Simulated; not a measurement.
# VPt

```
V Pt
1.0
     2.68627    0.00000    0.00000
     0.00000    2.68627    0.00000
     0.00000    0.00000    3.89258
V Pt
1 1
Direct
  0.50000 0.50000 0.50000
  0.00000 0.00000 0.00000
```

Atom numbers follow the list: V1, Pt2.

Structure from Materials Project entry mp-2678 (possibly hypothetical), not relaxed further.

Spin polarisation is left out, and whether a magnetic state lies lower isn't shown here.

No spin–orbit coupling, which matters for the heavy atoms here.

Levels of theory: DFT, r2SCAN, all-electron LAPW, scalar-relativistic; DFT, r2SCAN, PAW with the program's default frozen-core files, scalar-relativistic.

For LAPW: a Γ-centred 15×15×11 k mesh, Fermi–Dirac smearing of 0.05 eV, basis error target 0.25 meV/atom, no spin polarisation. PAW takes a cutoff of 500 eV at this cell (files made with PBE, cores remade for this functional). The runs share mesh, smearing and spin set-up. Values come from LAPW unless marked.

| Property | Result |
| --- | --- |
| Pressure at this cell | -0.72 GPa |
| Band gap | none: with an odd electron count and no spin polarisation the bands can't all be full, a metal in this set-up (spin order or a larger cell could open a gap) |
| Stress xx, yy, zz (compression positive) | -0.65, -0.65, -0.85 GPa |
| Density of states at the Fermi level (0.2 eV bin) | 1.19 states/eV per cell |
| Löwdin charges (with 0.34 e of the cell spilling out of the atomic basis, so their sizes and signs hang on that basis) | V1 0.23, Pt2 0.12 e |
| Bader charges (from the PAW run) | V1 +1.10, Pt2 -1.10 e |
| Volume per atom | 14.04 Å³ |

Of two timed runs behind this (inputs of 2 atoms), the shorter took 48 s of wall time and the longer 3.2 min, on one thread (processor not recorded). Launch command: `dft run input.yaml --threads 1 --pin off --max-ram 2048MiB --backend cpu --events-out ev --progress --plain --runs-dir out`. The program was a development build.
